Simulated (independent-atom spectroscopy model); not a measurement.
Simulated: angle-resolved photoelectron peak ratio of a uniform film on a substrate, with effective attenuation lengths from TPP-2M inelastic mean free paths (nominal band gaps) corrected for elastic scattering by the single-scattering albedo, Dirac-Hartree-Slater cross sections, magic-angle geometry in the dipole approximation. Angles are from the surface normal. Film WO₃ (6.68 g/cm³) on Al₂O₃ (3.95 g/cm³), photon energy 1253.6 eV, peaks W 4d5/2 (film) and Al 2s (substrate).

Attenuation lengths: 1.54 nm for the film peak in the film, 1.69 nm for the substrate peak in the film and 2.39 nm in the substrate.

Task: The model is R = R∞·[1 − exp(−d/(L_f cos θ))]/exp(−d/(L_s cos θ)), with L_f and L_s the lengths of the film and substrate peaks in the film, and R∞ = 2.809 the ratio of the two bulk signals. How thick is the film?

```tsv
emission angle (°)	film/substrate ratio
0	42.9
10	44.8
20	51.7
30	67.0
40	103
45	140
50	208
```

Result: d = 4.7 nm. At normal emission 1 − exp(−d/L_f) = 0.953 and exp(−d/L_s) = 0.0624, which gives R ≈ 42.9.
